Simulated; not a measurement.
Ga$_{2}$S$_{3}$ in space group Cc (No. 9; Pearson symbol mS20) under volume change, the unnamed program at the r²SCAN level (PAW), shape and atoms relaxed at each volume.

```tsv
V (Å³/atom)	E − E(relaxed) (meV/atom)	P (GPa)	gap on the k-mesh (eV)
19.993	25.0	4.51	2.55
20.652	10.3	2.69	2.47
21.312	2.4	1.21	2.39
21.971	0.0	0.00	2.33
22.630	(withheld)	(withheld)	(withheld)
23.289	(withheld)	(withheld)	(withheld)
23.948	16.6	-2.46	2.15
```

Some entries are withheld; supply them.


- 23.289, E − E(relaxed) (meV/atom): 7.8
- 23.289, P (GPa): -1.78
- 23.289, gap on the k-mesh (eV): 2.21
- 22.630, E − E(relaxed) (meV/atom): 2.1
- 22.630, P (GPa): -0.98
- 22.630, gap on the k-mesh (eV): 2.27

What does a third-order Birch–Murnaghan fit give for V₀, B₀ and B′?

V₀ = 21.97 Å³/atom, B₀ = 36.4 GPa, B′ = 5.7.

How does the gap respond to pressure near equilibrium?

dE_g/d ln V ≈ -2.2 eV, so dE_g/dP = −(dE_g/d ln V)/B₀ ≈ 60 meV/GPa (for the gap sampled on this mesh).

The workflow started from a Materials Project entry (that database holds measured and hypothetical structures alike); the Crystallography Open Database files this formula in space group No. 9, but the cells were not matched. Its standing as an ambient phase is unchecked. The cell was relaxed with r²SCAN under the symmetry of its start; its stability against distortions is not shown here. Spin–orbit coupling is left out wherever it is not named.

Potentials: the later of the program's two PAW sets.
